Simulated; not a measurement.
**Sr4SeS3 in 6 trial structures**

Sr4SeS3 was placed in 6 structures, borrowed from other compounds or built from prototypes, and relaxed with PBEsol and then r2SCAN+rVV10 in a PAW code, symmetry kept. Energies are static, from a final single point; gaps are the least over its mesh and special points. The cells were built from prototypes, so some may not be known phases; spin polarisation is off.

| start | ends in | volume (Å³/atom) | energy, r2SCAN+rVV10 (meV/atom) | gap, r2SCAN+rVV10 (eV) | shaken (PBEsol) |
| --- | --- | --- | --- | --- | --- |
| Pb4SeS3 type (No. 166) | R-3m | 28.00 | 0 | 2.66 | returns (8 atoms) |
| Ca4ZnAg3 type (No. 25) | Pmm2 | 26.92 | 182 | 2.49 | falls 164 meV |
| Ca4GaSi3 type (No. 25) | Pmm2 | 26.92 | 182 | 2.49 | falls 164 meV |
| Ga4BiAs3 type (No. 38) | Amm2 | 37.55 | 375 | 3.16 | returns (8 atoms) |
| Y4SiS3 type (No. 139) | I4/mmm | 28.04 | 4 | 2.77 | returns (8 atoms) |
| Sn4TeSe3 type (No. 6) | P4/mmm | 28.05 | 4 | 2.72 | returns (8 atoms) |

Energies count from the lowest cell; the last column tells what a randomly displaced small cell does when relaxed without symmetry, which tests only the distortions that fit it.

The two lowest cells, from Pb4SeS3 type (No. 166) and Y4SiS3 type (No. 139), differ by 4 meV an atom, too little for a functional to decide. With PBEsol some shaken cells land within 15 meV an atom of the lowest symmetric one. Other structures, not tried here, could lie lower.

The start from Ca4GaSi3 type (No. 25) relaxes into the same structure as Ca4ZnAg3 type (No. 25). The falls are PBEsol's, in meV an atom on the shaken cell's own mesh; a cell that falls isn't a minimum, and its place in the table may change once it distorts.

The cells in order of energy (the first three):
- Pb4SeS3 type (No. 166): R-3m, 28.00 Å³ an atom. Sr is surrounded by 6 S at 3.02 Å; Sr is surrounded by 3 S at 3.02 Å and 3 Se at 3.09 Å; Se is surrounded by 6 Sr at 3.09 Å; S is surrounded by 6 Sr at 3.02 Å.
- Y4SiS3 type (No. 139): I4/mmm, 28.04 Å³ an atom. Around Sr lie 5 S at 2.98–3.04 Å and 1 Se at 3.10 Å; around Sr lie 4 S at 3.04 Å and 2 Se at 3.04 Å; around Se lie 6 Sr at 3.04–3.10 Å; around S lie 6 Sr at 2.98–3.04 Å; around S lie 6 Sr at 3.04 Å.
- Sn4TeSe3 type (No. 6): P4/mmm, 28.05 Å³ an atom. Sr is surrounded by 4 Se at 3.04 Å and 2 S at 3.06 Å; Sr is surrounded by 6 S at 3.01–3.04 Å; Sr is surrounded by 5 S at 2.98–3.04 Å and 1 Se at 3.09 Å; Se is surrounded by 6 Sr at 3.04–3.09 Å; S is surrounded by 6 Sr at 3.01–3.06 Å; S is surrounded by 6 Sr at 2.98–3.04 Å.

The lowest symmetric cell:
```yaml
crystal:
  lattice:
    - [2.14694, 1.23954, 14.03102]
    - [-2.14694, 1.23954, 14.03102]
    - [0.00000, -2.47908, 14.03102]
  atoms:
    - { symbol: Sr, position: [0.87428, 0.87428, 0.87428] }
    - { symbol: Sr, position: [0.12572, 0.12572, 0.12572] }
    - { symbol: Sr, position: [0.37713, 0.37713, 0.37713] }
    - { symbol: Sr, position: [0.62287, 0.62287, 0.62287] }
    - { symbol: Se, position: [0.00000, 0.00000, 0.00000] }
    - { symbol: S, position: [0.24858, 0.24858, 0.24858] }
    - { symbol: S, position: [0.50000, 0.50000, 0.50000] }
    - { symbol: S, position: [0.75142, 0.75142, 0.75142] }
```

Spin-orbit coupling is left out.

Wall time of the runs with 8 atoms in the input: r2SCAN+rVV10 single point (6 runs), 18 to 47 s each; PBEsol relaxation (12 runs), 12 s to 2.5 min each; r2SCAN+rVV10 relaxation (6 runs), 56 s to 2.4 min each. They ran on 4 threads of Arm Neoverse V1 or Arm Neoverse V2. Launch command: `dft run input.yaml --threads 4 --pin off --max-ram 4608MiB --backend cpu --events-out ev --progress --plain --runs-dir out`. Each time covers all that its run computed. The hosts were shared, so the times are rough. The program was a development build.
